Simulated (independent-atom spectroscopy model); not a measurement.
## X-ray reflectivity of Cu / SiC

Calculated: specular X-ray reflectivity by Parratt recursion with Névot-Croce roughness and Henke factors; no beam divergence or background; θ is the grazing angle of incidence, not 2θ. Photon energy 8047.8 eV; layers from the top.

```
layer  density (g/cm³)  thickness (nm)  roughness of its top (nm)
   Cu             7.64            26.3                       0.17
  SiC             3.21       substrate                       0.45
```

(θ (°), log₁₀ R): (0.090, 0.00), (0.130, -0.01), (0.170, -0.01), (0.210, -0.01), (0.250, -0.02), (0.290, -0.02), (0.330, -0.04), (0.370, -0.13), (0.410, -1.26), (0.450, -0.81), (0.490, -1.76), (0.530, -1.45), (0.570, -1.43), (0.610, -2.19), (0.650, -2.10), (0.690, -1.83), (0.730, -2.19), (0.770, -2.89), (0.810, -2.33), (0.850, -2.28), (0.890, -2.76), (0.930, -3.11), (0.970, -2.62), (1.010, -2.65), (1.050, -3.16), (1.090, -3.33), (1.130, -2.90), (1.170, -2.95), (1.210, -3.45), (1.250, -3.56), (1.290, -3.17), (1.330, -3.21), (1.370, -3.66), (1.410, -3.79), (1.450, -3.41), (1.490, -3.43), (1.530, -3.83), (1.570, -4.00), (1.610, -3.65), (1.650, -3.63), (1.690, -3.98), (1.730, -4.20), (1.770, -3.87), (1.810, -3.82), (1.850, -4.11), (1.890, -4.36), (1.930, -4.08), (1.970, -4.00), (2.010, -4.23), (2.050, -4.51)

The reflectivity stays below one half from 0.41° on. Away from its ends the grid shows 11 minima deeper than 0.02 in log₁₀ R, and log₁₀ R is -4.5 at 2.05°.
